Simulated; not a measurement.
**InGa2O: balancing the decomposition**

These are results of an electronic-structure code, DFT PBE, scalar-relativistic, plane waves, PAW, not measurements. All cells share a 420 eV cutoff and Γ-centred k meshes spaced at most about 0.3 Å⁻¹ (about 0.25 or finer for metals, 2π included). No spin polarisation.

The zero of energy is the elements' standard structures at the same level (O₂ as a molecule); no fitted shifts are applied.

These are static total energies at zero pressure. In InGa2O P-6m2 an odd number of electrons in the primitive cell allows no gap without spin; a larger cell or a magnetic state could open one.

A trial structure of InGa2O (reached from: Cr2SbAs type (P-6m2); relaxed: space group P-6m2 (No. 187), a = 3.100 Å, c = 8.776 Å) has a formation energy of -0.427 eV/atom. At its composition the lowest mixture among the elements and 11 reference phases computed alike (others may be missing) consists of these:

```
       phase             source  ΔE_f (eV/atom)
  In (solid)            element          -0.002
  Ga (solid)            element          -0.001
Ga2O3 (C2/m)  Materials Project          -1.823
```

The lowest database cells of In (-0.002) and Ga (-0.001) lie slightly below the reference, hence the non-zero entries.

Task: Write the balanced decomposition and find its energy per atom, per formula unit and per mole of formula units.

Result: Balancing In, Ga and O gives 3 InGa2O → 3 In + 4 Ga + Ga2O3. The left side holds 12 atoms, and the products take 3/12 (In), 4/12 (Ga) and 5/12 (Ga2O3) of them. The mixture therefore lies at 3/12 × (-0.002) + 4/12 × (-0.001) + 5/12 × (-1.823) = -0.760 eV/atom. The reaction energy is -0.760 − (-0.427) = -0.333 eV/atom. Times 4 atoms that is -1.332 eV per InGa2O, and times 96.485 it is -129 kJ per mole of InGa2O. Decomposition is downhill, so the trial structure is unstable against this mixture.
